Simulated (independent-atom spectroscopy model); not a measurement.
Calculated thin-foil intensities (RBEB ionisation, xraylib yields and rates) for an ideal detector. Only a fixed set of main lines is modelled (Kα, Kβ; from Sc Lℓ, Lη, Lα, Lβ1-4,6,15, Lγ1-3; from Gd Mα and Mβ, which are rough), and Siegbahn partners within 80 eV are merged at their weighted mean. Lines under 0.5 % are left out. Conditions: 80 keV beam, spectrum up to 40 keV.

Question: Every element of the compound shows at least one peak. Which elements are present, and in what ratio?

```
energy (keV)  relative intensity
       0.884                0.53
       0.957                 5.2
       0.984                 2.1
       1.012                 9.3
       1.035                 3.6
       1.098               100.0
       1.125                45.5
       1.193                 5.6
       1.645                64.3
       1.699                19.0
       6.960                 1.3
       7.893                29.3
       8.631                 7.1
       8.905                 2.3
       9.023                12.2
       9.163                 3.0
       9.243                73.5
       9.346                 5.1
       9.572                0.97
      10.263                10.3
      10.516                 2.2
      10.866                 1.3
```

In this model the signal per atom, relative to the largest, is 0.581 for the peak at 1.012, 0.565 for the peak at 1.098, 1.00 for the peak at 1.645.

Answer: Hf₄ZnGa₁₁. Assignments: 0.884 Zn Lℓ, 0.957 Ga Lℓ, 0.984 Ga Lη, 1.012 Zn Lα1,2, 1.035 Zn Lβ1, 1.098 Ga Lα1,2, 1.125 Ga Lβ1, 1.193 Ga Lβ3,4, 1.645 Hf Mα1,2, 1.699 Hf Mβ, 6.960 Hf Lℓ, 7.893 Hf Lα1,2, 8.631 Zn Kα1,2, 8.905 Hf Lβ4, 9.023 Hf Lβ1, 9.163 Hf Lβ3, 9.243 Ga Kα1,2, 9.346 Hf Lβ2,15, 9.572 Zn Kβ1,3, 10.263 Ga Kβ1,3, 10.516 Hf Lγ1, 10.866 Hf Lγ2,3. Intensity over signal per atom gives Zn 9.3/0.581 ≈ 16, Ga 100.0/0.565 ≈ 180, Hf 64.3/1.00 ≈ 64, in the ratio 1 : 11 : 4.
